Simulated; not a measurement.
Phonons of a relaxed structure of PbS by density-functional perturbation theory (low response-accuracy setting, no LO–TO term) at Γ and zone-boundary points with q components 0 or ½ of the primitive reciprocal vectors. All values below come from r2SCAN (plane waves to 500 eV, PAW, scalar-relativistic). Γ-centred k-mesh 10×10×10, Fermi–Dirac smearing 0.05 eV. The values are rounded to 5 cm⁻¹; in metals and narrow-gap cells they move by 10 % and more with mesh and smearing.

```
CELL_PARAMETERS angstrom
      0.00000     2.98742     2.98742
      2.98742     0.00000     2.98742
      2.98742     2.98742     0.00000
ATOMIC_POSITIONS crystal
  Pb 0.50000 0.50000 0.50000
  S  0.00000 0.00000 0.00000
```

Space group Fm-3m (No. 225), rock salt type.

```json
[
 {"q": "Γ", "wavenumbers (cm⁻¹; i marks imaginary)": "0 (×3), 40 (×3)"},
 {"q": "L (½, 0, 0)", "wavenumbers (cm⁻¹; i marks imaginary)": "50 (×2), 105, 190 (×2), 235"},
 {"q": "X (½, ½, 0)", "wavenumbers (cm⁻¹; i marks imaginary)": "35 (×2), 45, 80 (×2), 95"}
]
```

### Question
What do these wavenumbers say about the structure?

### Answer
No instability shows at these points (nothing beyond 15i cm⁻¹, the threshold used here). Other wavevectors were not sampled, so this does not prove stability.

No spin polarisation in the result.
